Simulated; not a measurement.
VMo from its elements: all-electron against pseudopotential results

```yaml
crystal:
  lattice:
    - [1.54253, -2.21868, 0.00000]
    - [1.54253, 2.21868, 0.00000]
    - [0.00000, 0.00000, 4.26037]
  atoms:
    - { symbol: V, position: [0.50000, 0.50000, 0.50000] }
    - { symbol: Mo, position: [0.00000, 0.00000, 0.00000] }
```

The cell comes from a relaxation on PAW files under the same functional, begun from a database entry that needn't be the ground state.

Level of theory: DFT with PBE, scalar-relativistic, in the program; a Γ-centred 16×16×10 k mesh, Fermi–Dirac smearing of 0.05 eV, no spin polarisation. LAPW: all electrons, basis error target 0.5 meV/atom; PAW: frozen-core files, cutoff 420 eV.

The elements are taken as Mo bcc, V bcc, each relaxed on PAW files under the same functional and computed by the same method as the compound; zero-point and thermal terms are left out.

(1) What is the formation energy by LAPW, and how far do the other methods lie from it?

(2) Give the LAPW value for one formula unit in kJ/mol.

Answers

(1) -0.096 eV/atom; PAW -0.1 meV/atom. The compound is bound against these elements; other compounds of the system weren't compared.

(2) -0.096 eV/atom × 2 atoms × 96.485 kJ/(mol·eV) = -18.5 kJ/mol, at zero temperature and without zero-point motion.

Run times: of two timed runs behind this (inputs of 2 atoms), the shorter took 29 s of wall time and the longer 4.2 min, on one thread of Arm Neoverse N1. Launch command: `dft run input.yaml --threads 1 --pin off --max-ram 2048MiB --backend cpu --events-out ev --progress --plain --runs-dir out`. The hosts were shared with other jobs. The program was a development build.
